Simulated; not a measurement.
The cell whose phonons are given is a generated cell of Ir: the first start was made by placing the elements on the sites of a structure type, and the end was not matched to a known phase here, so it may be hypothetical. Known forms of Ir include space group No. 225.

Phonons of a relaxed structure of Ir by density-functional perturbation theory (low response-accuracy setting, no LO–TO term) at Γ and zone-boundary points with q components 0 or ½ of the primitive reciprocal vectors. Level of theory: PBEsol (plane waves to 420 eV, PAW, scalar-relativistic). Γ-centred k-mesh 16×16×8, Fermi–Dirac smearing 0.05 eV. The values are rounded to 5 cm⁻¹; in metals and narrow-gap cells they move by 10 % and more with mesh and smearing.

```
CELL_PARAMETERS angstrom
      2.71919     0.00000     0.00000
     -1.35960     2.35489     0.00000
      0.00000     0.00000     4.40790
ATOMIC_POSITIONS crystal
  Ir 0.33333 0.66667 0.75000
  Ir 0.66667 0.33333 0.25000
```

Space group P6₃/mmc (No. 194), hcp (Mg type).

```json
[
 {"q": "Γ", "wavenumbers (cm⁻¹; i marks imaginary)": "0 (×3), 125 (×2), 205"},
 {"q": "M (½, 0, 0)", "wavenumbers (cm⁻¹; i marks imaginary)": "95, 115, 145, 165, 170, 185"},
 {"q": "A (0, 0, ½)", "wavenumbers (cm⁻¹; i marks imaginary)": "90 (×4), 165 (×2)"},
 {"q": "L (½, 0, ½)", "wavenumbers (cm⁻¹; i marks imaginary)": "125 (×2), 135 (×2), 190 (×2)"}
]
```

No instability shows at these points (nothing beyond 15i cm⁻¹, the threshold used here). Other wavevectors were not sampled, so this does not prove stability.

No spin polarisation in the result.
